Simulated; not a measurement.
Te2W:
```yaml
crystal:
  lattice:
    - [3.49987, 0.00000, 0.00000]
    - [-1.74993, 3.03098, 0.00000]
    - [0.00000, 0.00000, 13.74063]
  atoms:
    - { symbol: Te, position: [0.33333, 0.66667, 0.38286] }
    - { symbol: Te, position: [0.66667, 0.33333, 0.61714] }
    - { symbol: Te, position: [0.66667, 0.33333, 0.88286] }
    - { symbol: Te, position: [0.33333, 0.66667, 0.11714] }
    - { symbol: W, position: [0.33333, 0.66667, 0.75000] }
    - { symbol: W, position: [0.66667, 0.33333, 0.25000] }
```

Plane-wave PAW PBE+D3(BJ) gives a gap of 0.69 eV without spin–orbit coupling, maximum at K, minimum on the K–Γ line, 42 % of the way from K.

What happens when spin–orbit coupling is switched on?

The gap falls by 0.14 eV, to 0.55 eV; maximum at K, minimum on the K–Γ line, 41 % of the way from K.

Give the electron effective mass with spin–orbit coupling.

0.32, 0.38, 0.49 mₑ (principal values).

Give the hole effective mass with spin–orbit coupling.

0.33, 0.33, 0.53 mₑ (principal values).

Space group P6_3/mmc. The workflow started from a Materials Project entry (that database holds measured and hypothetical structures alike); the Crystallography Open Database copy checked does not list it. COD files the formula under space group No. 31, so this cell is another polymorph or a model. Its standing as an ambient phase is unchecked. Symmetry was held in the PBE+D3(BJ) relaxation; of distortions, only those at the zone centre were tested. The run is not spin-polarised.

Potentials: the later of the program's two PAW sets.
